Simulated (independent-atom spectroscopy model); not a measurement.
# X-ray reflectivity of SiC / Si

Calculated: specular X-ray reflectivity by Parratt recursion with Névot-Croce roughness and Henke factors; no beam divergence or background; θ is the grazing angle of incidence, not 2θ. Photon energy 10000 eV; layers from the top.

| layer | density (g/cm³) | thickness (nm) | roughness of its top (nm) |
| --- | --- | --- | --- |
| SiC | 2.86 | 9.17 | 0.71 |
| Si | 2.33 | substrate | 0.84 |

(θ (°), log₁₀ R): (0.100, -0.01), (0.150, -0.01), (0.200, -0.53), (0.250, -1.09), (0.300, -1.58), (0.350, -2.08), (0.400, -2.54), (0.450, -2.83), (0.500, -2.94), (0.550, -3.03), (0.600, -3.17), (0.650, -3.39), (0.700, -3.66), (0.750, -3.95), (0.800, -4.17), (0.850, -4.27), (0.900, -4.33), (0.950, -4.41), (1.000, -4.56), (1.050, -4.76), (1.100, -5.01), (1.150, -5.24), (1.200, -5.40), (1.250, -5.48), (1.300, -5.56), (1.350, -5.68), (1.400, -5.85), (1.450, -6.06), (1.500, -6.28), (1.550, -6.48), (1.600, -6.62), (1.650, -6.74), (1.700, -6.85), (1.750, -7.01), (1.800, -7.19), (1.850, -7.41), (1.900, -7.62), (1.950, -7.81), (2.000, -7.97), (2.050, -8.12), (2.100, -8.27), (2.150, -8.46), (2.200, -8.66), (2.250, -8.88)

The reflectivity stays below one half from 0.2° on. Away from its ends the grid shows no minima deeper than 0.02 in log₁₀ R, and log₁₀ R is -8.9 at 2.25°.
